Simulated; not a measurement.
**Property card for two-dimensional Au2Rh**

Au2Rh:
```yaml
crystal:
  lattice:
    - [4.64152, 0.00000, 0.00000]
    - [-2.32076, 4.01967, 0.00000]
    - [0.00000, 0.00000, 26.00000]
  atoms:
    - { symbol: Au, position: [0.33333, 0.66667, 0.50000] }
    - { symbol: Au, position: [0.66667, 0.33333, 0.50000] }
    - { symbol: Rh, position: [0.00000, 0.00000, 0.50000] }
```
The run is spin-polarised; directions of the spins, atom by atom: 0 0 ↑.
The layer is periodic in x and y and isolated along z.

Method: r²SCAN+D4 (plane waves, PAW). Lattice and atoms are relaxed at this level; other levels are named.

Structure:

```
Quantity                                     Value
-------------------------------------  -----------
In-plane lattice                       a = 4.642 Å
Distance between the outermost nuclei       0.00 Å
```

Electronic structure:

```
Property                Result
--------------------  --------
Electronic character  metallic
Work function          5.21 eV
```

Magnetism:

```
Property                  Result
--------------  ----------------
Magnetic order     ferromagnetic
Net moment      0.50 μB per atom
```

Space group P6/mmm. The layer was typed in or built on a layer type; whether it exists free-standing was not checked. It is flat by the symmetry kept. The cell was relaxed with r²SCAN+D4 under the symmetry of its start; its stability against distortions is not shown here. Magnetic state: ferromagnetic, the only order run, not a proven ground state. The cell computed holds one magnetic atom, so no antiferromagnetic order was within reach. Other orbital occupations within this spin state were not tried. The pairwise dispersion correction was not fitted to metals. Spin–orbit coupling is left out wherever it is not named.

Potentials: the later of the program's two PAW sets.
